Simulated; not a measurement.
ZnO:
```xyz
2
Lattice="0.0000 2.1325 2.1325 2.1325 0.0000 2.1325 2.1325 2.1325 0.0000" Properties=species:S:1:pos:R:3 pbc="T T T"
Zn     2.1325     2.1325     2.1325
O      0.0000     0.0000     0.0000
```

Relaxed with PBEsol. Special points in fractions of this cell's reciprocal vectors: Γ (0.000, 0.000, 0.000); X (0.500, 0.000, 0.500); U (0.625, 0.250, 0.625); K (0.375, 0.375, 0.750); L (0.500, 0.500, 0.500); W (0.500, 0.250, 0.750).

Q: List the band energies nearest the valence-band maximum at these points for DFT-PBEsol with PAW potentials.

A: In eV from the valence-band maximum; about four levels below and three above (degenerate sets whole), none deeper than 8.9 eV; … stands for higher levels left out; points with the same levels are listed once.

```csv
k,below,above
Γ,-4.70 -4.70 -1.44 -1.44 -1.44,…
X,-4.36 -4.36 -4.03 -2.90 -2.90,…
U,-4.43 -3.73 -3.16 -1.49,…
L,-4.48 -4.48 -3.66 0.00 0.00,…
W,-4.14 -3.49 -3.49 -2.17,…
```

Space group Fm-3m (rock salt). This is a known high-pressure phase of the composition, computed here at zero pressure and temperature. The PBEsol relaxation kept the symmetry of its start; its stability against distortions is not shown here.

Potentials: the earlier of the program's two PAW sets. The files were generated under PBE; for other functionals the program regenerates the frozen cores, and for LDA and PBEsol the local potential too.
